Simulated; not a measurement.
## Field gradients of NaBe₂Tl₃F₈ from run to run

Cell of run 1: a computed structure from the Materials Project (it need not be an observed phase), atoms as given.

```cif
data_NaBe2Tl3F8
_symmetry_space_group_name_H-M 'P-3m1'
_symmetry_Int_Tables_number 164
_cell_length_a 5.8627
_cell_length_b 5.8627
_cell_length_c 7.5736
_cell_angle_alpha 90.000
_cell_angle_beta 90.000
_cell_angle_gamma 120.000
loop_
_atom_site_label
_atom_site_type_symbol
_atom_site_symmetry_multiplicity
_atom_site_Wyckoff_symbol
_atom_site_fract_x
_atom_site_fract_y
_atom_site_fract_z
Na Na 1 b 0.0000 0.0000 0.5000
Be Be 2 d 0.3333 0.6667 0.2330
Tl4 Tl 2 d 0.3333 0.6667 0.6877
Tl6 Tl 1 a 0.0000 0.0000 0.0000
F7 F 2 d 0.3333 0.6667 0.0291
F9 F 6 i 0.1866 0.8134 0.3066
```

One atom of each set is listed.

All runs are DFT with the program (plane waves and PAW, scalar-relativistic unless spin–orbit coupling is named, Γ-centred meshes, Fermi–Dirac smearing where given) in this cell.

Run 1: PBE, gradients read without the response of the cores, atoms as given; 420 eV, 5×5×3 k-points, smearing 0.02 eV.
Run 2: r2SCAN, gradients read without the response of the cores, atoms as given; 500 eV, 5×5×3 k-points, smearing 0.02 eV.
Run 3: PBE with spin–orbit coupling, gradients read without the response of the cores, atoms as given; 420 eV, 5×5×3 k-points, smearing 0.02 eV.
Run 4: PBE, gradients read without the response of the cores, atoms as given; 300 eV, 5×5×3 k-points, smearing 0.02 eV; this cutoff lies below the one recommended for these PAW files.

| run | Tl4 V_zz (η) | Tl6 V_zz (η) | F7 V_zz (η) | F9 V_zz (η) |
| --- | --- | --- | --- | --- |
| 1 | -1.74 (0.00) | -4.15 (0.00) | 7.06 (0.00) | 5.37 (0.14) |
| 2 | -1.90 (0.00) | -3.91 (0.00) | 6.74 (0.00) | 5.37 (0.12) |
| 3 | -1.79 (0.00) | -4.42 (0.00) | 7.15 (0.00) | 5.32 (0.16) |
| 4 | ? | ? | ? | ? |

V_zz in 10²¹ V/m²; 4 of the 6 sets of like atoms are followed.

**Question.** Estimate the row of run 4.

**Answer.** Tl4: -2.18 (0.00); Tl6: -3.91 (0.00); F7: 6.58 (0.00); F9: 4.99 (0.14). It lies nearest to run 2, from whose tensors on these sites it differs by 0.38 at most (largest principal value of the difference, on F9). Taken one at a time, the cutoff moves the tensors on these sites by up to 0.48 (largest principal value of the change, on F7), the functional (r2SCAN with its higher cutoff) by 0.32 (F7), spin–orbit coupling by 0.28 (Tl6).

In run 2 the atoms aren't at the calculated equilibrium (largest force 0.28 eV/Å).

Run times: 4 timed runs behind this (inputs of 14 atoms) needed 2.8 to 38 s of wall time each, on one thread of AMD EPYC 9R45 (Zen 5). Launch command: `dft run input.yaml --threads 1 --pin off --max-ram 3072MiB --backend cpu --events-out ev --progress --plain --runs-dir out`. The hosts were shared, so the times are rough. The program was a development build.
